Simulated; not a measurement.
Total density of states per atom from the unnamed program at the PBE level (PAW), in 0.25 eV bins, energy from the Fermi level:

```csv
E (eV),states/eV/atom
-7.85,0.46
-7.60,0.62
-7.35,0.57
-7.10,0.53
-6.85,0.79
-6.60,0.66
-6.35,0.59
-6.10,0.51
-5.85,0.61
-5.60,0.71
-5.35,1.41
-5.10,1.21
-4.85,0.77
-4.60,0.58
-4.35,0.75
-4.10,0.75
-3.85,0.74
-3.60,0.76
-3.35,0.73
-3.10,0.57
-2.85,0.78
-2.60,0.98
-2.35,0.78
-2.10,1.07
-1.85,1.35
-1.60,1.04
-1.35,0.68
-1.10,0.51
-0.85,0.41
-0.60,0.35
-0.35,0.41
-0.10,0.87
0.15,0.83
0.40,0.76
0.65,0.97
0.90,0.61
1.15,0.16
1.40,0.14
1.65,0.40
1.90,0.04
2.15,0.00
2.40,0.08
2.65,0.22
2.90,0.46
3.15,0.54
3.40,0.77
3.65,0.61
3.90,0.73
4.15,0.57
4.40,0.04
4.65,0.11
```

Problem. Pick the material that matches.
(A) GaMo3N, anti-perovskite
(B) ScPdN2, R-3m (Sc on 3b, Pd on 3a, N on 6c)
(C) RuPtN2, R-3m (Ru on 3b, Pt on 3a, N on 6c)
(D) BeSnN2, R-3m (Sn on 3b, Be on 3a, N on 6c)

Solution. C, RuPtN2, R-3m (Ru on 3b, Pt on 3a, N on 6c). Within 0.5 eV of the Fermi level: Ru 4d 42 %, N 2p 33 %, Pt 5d 18 %. Projections are on Löwdin-orthogonalised atomic valence shells; empty p or d shells of many metals are not among them.

The start of the workflow was typed in or built on a structure type; neither database checked (COD, Materials Project) lists it. Its standing as an ambient phase is unchecked. The PBE relaxation kept the symmetry of its start; whether a distortion lowers the energy is not shown. The workflow began spin-polarised and lost its moments. Its formation energy is positive at this level, so the cell may be metastable or incomplete. Spin–orbit coupling is left out wherever it is not named.

Potentials: the earlier of the program's two PAW sets.
